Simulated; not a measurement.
**Kick along a soft mode, then relaxed in K$_{2}$GaAgF$_{6}$**

The calculation used an electronic-structure code, DFT PBE, scalar-relativistic, plane waves, PAW. Cutoff 420 eV, Γ-centred 6×6×6 k-points, Gaussian smearing of 0.05 eV. No spin polarisation. Energies are free energies at this smearing, counted from the undisturbed cell; pressure is positive in compression.

Reference structure (relaxed at this level; it needn't be the usual structure):

```
K Ga Ag F
1.0
     0.00000    4.34258    4.34258
     4.34258    0.00000    4.34258
     4.34258    4.34258    0.00000
K Ga Ag F
2 1 1 6
Direct
  0.25000 0.25000 0.25000
  0.75000 0.75000 0.75000
  0.00000 0.00000 0.00000
  0.50000 0.50000 0.50000
  0.22152 0.22152 0.77848
  0.22152 0.77848 0.77848
  0.77848 0.77848 0.22152
  0.22152 0.77848 0.22152
  0.77848 0.22152 0.77848
  0.77848 0.22152 0.22152
```

The atoms are moved along a zone-centre mode of 79i cm⁻¹ (Å):

| atom | ux | uy | uz |
| --- | --- | --- | --- |
| K1 | 0.000 | 0.000 | 0.000 |
| K2 | 0.000 | 0.000 | 0.000 |
| Ga3 | 0.000 | 0.000 | 0.000 |
| Ag4 | 0.000 | 0.000 | 0.000 |
| F5 | 0.000 | 0.000 | 0.000 |
| F6 | 0.000 | -0.150 | 0.000 |
| F7 | 0.000 | 0.000 | 0.000 |
| F8 | -0.150 | 0.000 | 0.000 |
| F9 | 0.150 | 0.000 | 0.000 |
| F10 | 0.000 | 0.150 | 0.000 |

Cell and atoms are then relaxed.

**Question.** Does the relaxation return to the undisturbed structure?

**Answer.** No. It ends 10.1 meV/atom below it. The final space group reads I4/m (tolerance 0.01 Å) and the volume changes by -1.69 %.

Final structure:

```
CELL_PARAMETERS angstrom
0.00000 4.27508 4.40485
4.27508 0.00000 4.40485
4.27508 4.27508 0.00000
ATOMIC_POSITIONS crystal
K 0.25000 0.25000 0.25000
K 0.75000 0.75000 0.75000
Ga 0.00000 0.00000 0.00000
Ag 0.50000 0.50000 0.50000
F 0.21959 0.21959 0.78041
F 0.16162 0.83838 0.72486
F 0.78041 0.78041 0.21959
F 0.27514 0.72486 0.16162
F 0.72486 0.27514 0.83838
F 0.83838 0.16162 0.27514
```

The relaxation, step by step (energy from the first step; small jumps at an unchanged geometry come where the plane waves are selected anew for the new cell):

```
step  ΔE (meV/atom) largest force component (eV/Å) pressure (GPa)
   1            0.0                           0.061           -0.19
   2           -0.8                           0.063           -0.08
   3           -1.8                           0.071           -0.03
   4           -2.8                           0.076            0.00
   5           -4.0                           0.077            0.02
   6           -5.2                           0.074            0.03
   7           -7.6                           0.132           -0.75
   8           -6.4                           0.338            2.13
   9           -8.6                           0.020           -0.11
  10           -8.8                           0.015           -0.01
  11           -8.8                           0.000            0.00
  12           -8.3                           0.001           -0.07
  13           -8.4                           0.002           -0.03
  14           -8.3                           0.002           -0.03
```

Frames along the relaxation (Å, eV/Å):

```xyz
10
Lattice="0.000 4.343 4.343 4.343 0.000 4.343 4.343 4.343 0.000" Properties=species:S:1:pos:R:3:forces:R:3 pbc="T T T" step=1
K     2.171    2.171    2.171    0.000    0.000    0.000
K     6.514    6.514    6.514    0.000    0.000    0.000
Ga    0.000    0.000    0.000    0.000    0.000    0.000
Ag    4.343    4.343    4.343    0.000    0.000    0.000
F     4.343    4.343    1.924    0.000    0.000   -0.026
F     6.761    4.193    4.343    0.061   -0.054    0.000
F     4.343    4.343    6.761    0.000    0.000    0.026
F     4.193    1.924    4.343   -0.054   -0.061    0.000
F     4.493    6.761    4.343    0.054    0.061    0.000
F     1.924    4.493    4.343   -0.061    0.054    0.000
10
Lattice="0.000 4.338 4.344 4.338 0.000 4.344 4.338 4.338 0.000" Properties=species:S:1:pos:R:3:forces:R:3 pbc="T T T" step=2
K     2.169    2.169    2.172    0.000    0.000    0.000
K     6.507    6.507    6.516    0.000    0.000    0.000
Ga    0.000    0.000    0.000    0.000    0.000    0.000
Ag    4.338    4.338    4.344    0.000    0.000    0.000
F     4.338    4.338    1.923    0.000    0.000   -0.005
F     6.756    4.160    4.344    0.034   -0.063    0.000
F     4.338    4.338    6.765    0.000    0.000    0.005
F     4.160    1.920    4.344   -0.063   -0.034    0.000
F     4.515    6.756    4.344    0.063    0.034    0.000
F     1.920    4.515    4.344   -0.034    0.063    0.000
10
Lattice="0.000 4.329 4.350 4.329 0.000 4.350 4.329 4.329 0.000" Properties=species:S:1:pos:R:3:forces:R:3 pbc="T T T" step=4
K     2.165    2.165    2.175    0.000    0.000    0.000
K     6.494    6.494    6.524    0.000    0.000    0.000
Ga    0.000    0.000    0.000    0.000    0.000    0.000
Ag    4.329    4.329    4.350    0.000    0.000    0.000
F     4.329    4.329    1.924    0.000    0.000    0.008
F     6.747    4.088    4.350    0.015   -0.076    0.000
F     4.329    4.329    6.775    0.000    0.000   -0.008
F     4.088    1.912    4.350   -0.076   -0.015    0.000
F     4.571    6.747    4.350    0.076    0.015    0.000
F     1.912    4.571    4.350   -0.015    0.076    0.000
10
Lattice="0.000 4.324 4.353 4.324 0.000 4.353 4.324 4.324 0.000" Properties=species:S:1:pos:R:3:forces:R:3 pbc="T T T" step=5
K     2.162    2.162    2.176    0.000    0.000    0.000
K     6.487    6.487    6.529    0.000    0.000    0.000
Ga    0.000    0.000    0.000    0.000    0.000    0.000
Ag    4.324    4.324    4.353    0.000    0.000    0.000
F     4.324    4.324    1.924    0.000    0.000    0.010
F     6.741    4.048    4.353    0.012   -0.077    0.000
F     4.324    4.324    6.781    0.000    0.000   -0.010
F     4.048    1.907    4.353   -0.077   -0.012    0.000
F     4.601    6.741    4.353    0.077    0.012    0.000
F     1.907    4.601    4.353   -0.012    0.077    0.000
10
Lattice="0.000 4.311 4.383 4.311 0.000 4.383 4.311 4.311 0.000" Properties=species:S:1:pos:R:3:forces:R:3 pbc="T T T" step=7
K     2.156    2.156    2.191    0.000    0.000    0.000
K     6.467    6.467    6.574    0.000    0.000    0.000
Ga    0.000    0.000    0.000    0.000    0.000    0.000
Ag    4.311    4.311    4.383    0.000    0.000    0.000
F     4.311    4.311    1.935    0.000    0.000   -0.059
F     6.744    3.807    4.383    0.132    0.058    0.000
F     4.311    4.311    6.831    0.000    0.000    0.059
F     3.807    1.878    4.383    0.058   -0.132    0.000
F     4.815    6.744    4.383   -0.058    0.132    0.000
F     1.878    4.815    4.383   -0.132   -0.058    0.000
10
Lattice="0.000 4.238 4.362 4.238 0.000 4.362 4.238 4.238 0.000" Properties=species:S:1:pos:R:3:forces:R:3 pbc="T T T" step=8
K     2.119    2.119    2.181    0.000    0.000    0.000
K     6.357    6.357    6.544    0.000    0.000    0.000
Ga    0.000    0.000    0.000    0.000    0.000    0.000
Ag    4.238    4.238    4.362    0.000    0.000    0.000
F     4.238    4.238    1.922    0.000    0.000    0.235
F     6.646    3.722    4.362   -0.338   -0.056    0.000
F     4.238    4.238    6.803    0.000    0.000   -0.235
F     3.722    1.830    4.362   -0.056    0.338    0.000
F     4.754    6.646    4.362    0.056   -0.338    0.000
F     1.830    4.754    4.362    0.338    0.056    0.000
10
Lattice="0.000 4.286 4.388 4.286 0.000 4.388 4.286 4.286 0.000" Properties=species:S:1:pos:R:3:forces:R:3 pbc="T T T" step=10
K     2.143    2.143    2.194    0.000    0.000    0.000
K     6.429    6.429    6.583    0.000    0.000    0.000
Ga    0.000    0.000    0.000    0.000    0.000    0.000
Ag    4.286    4.286    4.388    0.000    0.000    0.000
F     4.286    4.286    1.935    0.000    0.000   -0.015
F     6.702    3.806    4.388    0.012    0.001    0.000
F     4.286    4.286    6.842    0.000    0.000    0.015
F     3.806    1.870    4.388    0.001   -0.012    0.000
F     4.765    6.702    4.388   -0.001    0.012    0.000
F     1.870    4.765    4.388   -0.012   -0.001    0.000
10
Lattice="0.000 4.286 4.389 4.286 0.000 4.389 4.286 4.286 0.000" Properties=species:S:1:pos:R:3:forces:R:3 pbc="T T T" step=11
K     2.143    2.143    2.195    0.000    0.000    0.000
K     6.430    6.430    6.584    0.000    0.000    0.000
Ga    0.000    0.000    0.000    0.000    0.000    0.000
Ag    4.286    4.286    4.389    0.000    0.000    0.000
F     4.286    4.286    1.934    0.000    0.000    0.000
F     6.704    3.806    4.389    0.000    0.000    0.000
F     4.286    4.286    6.845    0.000    0.000    0.000
F     3.806    1.869    4.389    0.000    0.000    0.000
F     4.767    6.704    4.389    0.000    0.000    0.000
F     1.869    4.767    4.389    0.000    0.000    0.000
10
Lattice="0.000 4.275 4.405 4.275 0.000 4.405 4.275 4.275 0.000" Properties=species:S:1:pos:R:3:forces:R:3 pbc="T T T" step=13
K     2.138    2.138    2.202    0.000    0.000    0.000
K     6.413    6.413    6.607    0.000    0.000    0.000
Ga    0.000    0.000    0.000    0.000    0.000    0.000
Ag    4.275    4.275    4.405    0.000    0.000    0.000
F     4.275    4.275    1.935    0.000    0.000    0.000
F     6.683    3.790    4.405    0.002    0.000    0.000
F     4.275    4.275    6.875    0.000    0.000    0.000
F     3.790    1.867    4.405    0.000   -0.002    0.000
F     4.760    6.683    4.405    0.000    0.002    0.000
F     1.867    4.760    4.405   -0.002    0.000    0.000
10
Lattice="0.000 4.275 4.405 4.275 0.000 4.405 4.275 4.275 0.000" Properties=species:S:1:pos:R:3:forces:R:3 pbc="T T T" step=14
K     2.138    2.138    2.202    0.000    0.000    0.000
K     6.413    6.413    6.607    0.000    0.000    0.000
Ga    0.000    0.000    0.000    0.000    0.000    0.000
Ag    4.275    4.275    4.405    0.000    0.000    0.000
F     4.275    4.275    1.935    0.000    0.000    0.000
F     6.683    3.790    4.405    0.002    0.000    0.000
F     4.275    4.275    6.875    0.000    0.000    0.000
F     3.790    1.867    4.405    0.000   -0.002    0.000
F     4.760    6.683    4.405    0.000    0.002    0.000
F     1.867    4.760    4.405   -0.002    0.000    0.000
```

Cost: 1 run of about 9.5 core-minutes, on Intel Xeon Processor @ 2.50GHz (Skylake/Cascade Lake) (shared hosts).